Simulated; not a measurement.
CuI (zinc blende, F-43m) under volume change, PBE in a plane-wave PAW code, scaled uniformly.

```json
[
 {"V (Å³/atom)": "25.537", "E − E(relaxed) (meV/atom)": "___", "P (GPa)": "___", "gap on the k-mesh (eV)": "___"},
 {"V (Å³/atom)": "26.378", "E − E(relaxed) (meV/atom)": "14.0", "P (GPa)": "2.85", "gap on the k-mesh (eV)": "1.27"},
 {"V (Å³/atom)": "27.220", "E − E(relaxed) (meV/atom)": "3.3", "P (GPa)": "1.29", "gap on the k-mesh (eV)": "1.18"},
 {"V (Å³/atom)": "28.062", "E − E(relaxed) (meV/atom)": "0.0", "P (GPa)": "0.00", "gap on the k-mesh (eV)": "1.10"},
 {"V (Å³/atom)": "28.904", "E − E(relaxed) (meV/atom)": "___", "P (GPa)": "___", "gap on the k-mesh (eV)": "___"},
 {"V (Å³/atom)": "29.746", "E − E(relaxed) (meV/atom)": "10.9", "P (GPa)": "-1.95", "gap on the k-mesh (eV)": "0.96"},
 {"V (Å³/atom)": "30.588", "E − E(relaxed) (meV/atom)": "23.2", "P (GPa)": "-2.69", "gap on the k-mesh (eV)": "0.90"}
]
```

### Question
Complete the blanks.

### Answer

- 25.537, E − E(relaxed) (meV/atom): 33.8
- 25.537, P (GPa): 4.72
- 25.537, gap on the k-mesh (eV): 1.36
- 28.904, E − E(relaxed) (meV/atom): 2.9
- 28.904, P (GPa): -1.07
- 28.904, gap on the k-mesh (eV): 1.03

### Question
What does a third-order Birch–Murnaghan fit give for V₀, B₀ and B′?

### Answer
V₀ = 28.06 Å³/atom, B₀ = 39.1 GPa, B′ = 5.2.

### Question
How does the gap respond to pressure near equilibrium?

### Answer
dE_g/d ln V ≈ -2.6 eV, so dE_g/dP = −(dE_g/d ln V)/B₀ ≈ 66 meV/GPa (for the gap sampled on this mesh).

Symmetry was held in the PBE relaxation. The run is not spin-polarised. Scalar-relativistic: spin–orbit coupling is off unless named, which matters more the heavier the elements.

Potentials: the earlier of the program's two PAW sets.
